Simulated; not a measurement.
A geometry of AlNi away from equilibrium: step 3 of the relaxation of a relaxed AlNi cell with every coordinate shifted by Gaussian noise of σ = 0.3 Å. Computed with PBE (plane waves to 420 eV, PAW, scalar-relativistic). Γ-centred k-mesh 11×11×11 on the run's cell (coarser than for final values), Fermi–Dirac smearing 0.05 eV.

```
AlNi
1.0
    2.87657    -0.02303     0.00311
   -0.02303     2.89111     0.00468
    0.00311     0.00468     2.90594
Al Ni
1 1
Direct
  0.11790   0.02036   0.04353
  0.57333   0.48520   0.58514
```

Q: Which atoms carry the largest force, and which way does it point?

A: 1.35 eV/Å, on Al1, Ni2 (atoms numbered as listed); on Al1 its components are (-0.84, -0.70, 0.78).

Q: What is the pressure?

A: +3.3 GPa, compression positive.

Q: How much energy per atom can still be gained by relaxing?

A: 0.07 eV/atom; the path ends in Pm-3m (No. 221) (CsCl type).

Run without spin polarisation. CsCl-type AlNi is non-magnetic: started with a moment on Ni, it relaxes to the same non-magnetic end state.
